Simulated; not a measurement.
Input and command of a plane-wave DFT calculation:

```yaml
crystal:
  lattice:
    - [4.6961300745, 0.0, 0.0]
    - [0.0, 5.2173114749, 0.0]
    - [0.0, 0.0, 7.4296416747]
  atoms:
    - { symbol: Ba, position: [0.0, 0.5, 0.3808790231] }
    - { symbol: Ba, position: [0.5, 0.0, 0.6191209769] }
    - { symbol: Al, position: [0.0, 0.1980030589, 0.1555540989] }
    - { symbol: Al, position: [0.0, 0.8019969411, 0.1555540989] }
    - { symbol: Al, position: [0.5, 0.3019969411, 0.8444459011] }
    - { symbol: Al, position: [0.5, 0.6980030589, 0.8444459011] }
basis:
  ecutwfc: 420
kpoints:
  mp_grid: { grid: [4, 4, 4] }
hamiltonian:
  xc: pbe
scf:
  occupations: { method: gaussian, width: 0.1 }
  lower_state_search: "off"
output:
  forces: true
  stress: true
  eigenvalues: true
relax:
  adjacent_minimum: "off"
  f_tol: 0.04
  max_steps: 70
  cell: { stress_tol: 0.4 }
```

```bash
dft run input.yaml --threads 1 --pin off --max-ram 2560MiB --backend cpu --events-out ev --progress --plain --runs-dir out
```

Processor: Intel(R) Xeon(R) Platinum 8375C CPU @ 2.90GHz (Ice Lake), 1 thread, on a host shared with other jobs.

Problem. How long does it run, and how much memory does it take?

Solution. About 2.3 min on 1 thread of Intel(R) Xeon(R) Platinum 8375C CPU @ 2.90GHz (Ice Lake) (shared host), peak memory 0.51 GiB. It solves 22 bands at 27 k points (the mesh reduced by the symmetry that the task leaves, which can be less than the crystal's) with about 3689 plane waves (on the last cell), in 128 SCF iterations over 20 ionic steps.
